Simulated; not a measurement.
Ge₂Mo in space group P6/mmm (No. 191; Mo on 1a, Ge on 2d) at seven volumes, PBE (plane waves, PAW), shape and atoms relaxed at each. One row is withheld.

| V (Å³/atom) | P (GPa) |
|---|---|
| 14.913 | 14.84 |
| 15.405 | ? |
| 15.896 | 4.21 |
| 16.388 | 0.00 |
| 16.880 | -3.52 |
| 17.371 | -6.45 |
| 17.863 | -8.83 |

### Question
Fit the shown pressures and predict the withheld one.

### Answer
P = (3/2)B₀(x^(7/2) − x^(5/2))[1 + (3/4)(B′ − 4)(x − 1)] with x = (V₀/V)^(2/3). Least squares on the six rows gives V₀ = 16.389 Å³/atom, B₀ = 126 GPa, B′ = 4.68. At V = 15.405, x = 1.0421 and P = 9.02 GPa. The run itself gave 9.15 GPa.

The cell is a constructed one: a structure type filled with these elements; neither database checked (COD, Materials Project) lists it. COD files the formula under space group No. 62, so this cell is another polymorph or a model. Whether it is the stable phase at ambient conditions was not checked. The PBE relaxation kept the symmetry of its start; its stability against distortions is not shown here. The run is not spin-polarised.

Potentials: the later of the program's two PAW sets.
